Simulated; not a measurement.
A starting guess for P:

```xyz
4
Lattice="1.6568 -5.2390 0.0000 1.6568 5.2390 0.0000 0.0000 0.0000 4.3763" Properties=species:S:1:pos:R:3 pbc="T T T"
P      1.6568     1.0654     2.5407
P      1.6568    -1.0654     1.8356
P      1.6568    -4.1736     4.0237
P      1.6568     4.1736     0.3526
```

Task: What pressure and largest force component does LDA in a plane-wave PAW code find here?

Result: -2.2 GPa and 0.02 eV/Å.

Task: Cell and atoms are relaxed under the start's symmetry. What changes?

Result: The volume shrinks by 8.8 % and the energy changes by -13 meV/atom; space group Cmce. Structure at the end of this first relaxation, on a coarse k-mesh:
```xyz
4
Lattice="1.6539 -5.0687 0.0000 1.6539 5.0687 0.0000 0.0000 0.0000 4.1329" Properties=species:S:1:pos:R:3 pbc="T T T"
P      1.6539     1.0819     2.3598
P      1.6539    -1.0819     1.7731
P      1.6539    -3.9868     3.8395
P      1.6539     3.9868     0.2934
```

The LDA relaxation kept the symmetry of its start. A crystal of weakly bound layers computed without a dispersion correction: the cell and the soft elastic constants depend strongly on that.

Potentials: the earlier of the program's two PAW sets. The files were generated under PBE; for other functionals the program regenerates the frozen cores, and for LDA and PBEsol the local potential too.
